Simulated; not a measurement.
Hypothetical WGe (rock salt), frozen-phonon scan

Relaxed hypothetical WGe (rock salt):

```
CELL_PARAMETERS angstrom
      0.00000     5.09767     5.09767
      2.54883     0.00000     2.54883
      2.54883     2.54883     0.00000
ATOMIC_POSITIONS crystal
  Ge 0.00000 0.00000 0.00000
  Ge 0.50000 0.00000 0.00000
  W  0.25000 0.50000 0.50000
  W  0.75000 0.50000 0.50000
```

The atoms are displaced by Q × the pattern below (from a DFPT mode at L = (0.5, 0.0, 0.0), largest move 1; Q in Å), at fixed cell. (q is in reciprocal vectors of the primitive cell; the cell shown is doubled to hold the pattern.)

| atom | x | y | z |
|---|---|---|---|
| Ge1 | 0.577 | -0.577 | -0.577 |
| Ge2 | -0.577 | 0.577 | 0.577 |

Atoms not listed stay in place.

These are PBEsol (plane waves to 420 eV, PAW, scalar-relativistic) values and carry that method's errors. k mesh 8×16×16 (Γ-centred), Fermi-Dirac smearing 0.05 eV. E stands for the smeared free energy. Compression counts positive. With partly filled bands, energies and forces of such displacements shift with the k mesh and the smearing. Spin-orbit coupling is left out, though W is heavy. WGe is run without spin polarisation. WGe was placed on the rocksalt prototype; in this space group it isn't among the measured cells at hand, so it is a hypothetical phase, unless it forms under other conditions. WGe was relaxed with its symmetry unable to fall, and it is dynamically unstable: DFPT gives imaginary modes at X = (0.5, 0.5, 0.0), the strongest at 134i cm⁻¹. A single well along the L mode scanned here doesn't make the structure a minimum. The zero of ΔE is the undisplaced structure.

```csv
Q (Å),ΔE (meV/cell),P (GPa),−dE/dQ from forces (eV/Å)
-0.100,160,0.9,3.212
-0.083,111,0.6,2.668
-0.067,71,0.4,2.127
-0.050,40,0.2,1.591
-0.033,18,0.1,1.058
-0.017,4,0.0,0.528
0.000,0,0.0,0.000
0.017,4,0.0,-0.528
0.033,18,0.1,-1.058
0.050,40,0.2,-1.591
0.067,71,0.4,-2.127
0.083,111,0.6,-2.668
0.100,160,0.9,-3.212
```

Key numbers:

The energy at Q = 0.100 Å comes out as 160 meV/cell. Space group of the distorted cell: R-3m (No. 166), lowered from Fm-3m. Symmetry of the curve: even: the same for both signs. Shape of the curve: a single well with its minimum at or next to zero displacement. Harmonic wavenumber from the curvature (finite differences): 243 cm⁻¹.

(A displaced cell: forces are minus the slopes of the energy, force constants its curvatures, and phonons follow from these.)
